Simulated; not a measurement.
Nb2OSTe:
```yaml
crystal:
  lattice:
    - [4.13032, 0.00000, 0.00000]
    - [0.00000, 4.13032, 0.00000]
    - [0.00000, 0.00000, 33.00000]
  atoms:
    - { symbol: O, position: [0.00000, 0.00000, 0.51683] }
    - { symbol: Nb, position: [0.00000, 0.50000, 0.50621] }
    - { symbol: Nb, position: [0.50000, 0.00000, 0.50621] }
    - { symbol: Te, position: [0.50000, 0.50000, 0.44554] }
    - { symbol: S, position: [0.50000, 0.50000, 0.55446] }
```
The run is spin-polarised.
The layer is periodic in x and y and isolated along z.

Relaxed with r²SCAN+D4.

**Question.** All from r²SCAN+D4 (plane waves, PAW), unless another level is named. Give the magnetic order.

**Answer.** antiferromagnetic.

Space group P4mm (V2Se2O-type). The layer was typed in or built on a layer type; whether it exists free-standing was not checked. Symmetry was held in the r²SCAN+D4 relaxation, as lowered by the spin order; its stability against distortions is not shown here. Magnetic state: antiferromagnetic, chosen from antiferromagnetic and ferromagnetic collinear starts compared on coarse meshes (ties went to the first, and starts can fall back to one state), not a proven ground state. Other orbital occupations within this spin state were not tried. No Hubbard U is applied. Spin–orbit coupling is left out wherever it is not named.

Potentials: the later of the program's two PAW sets.
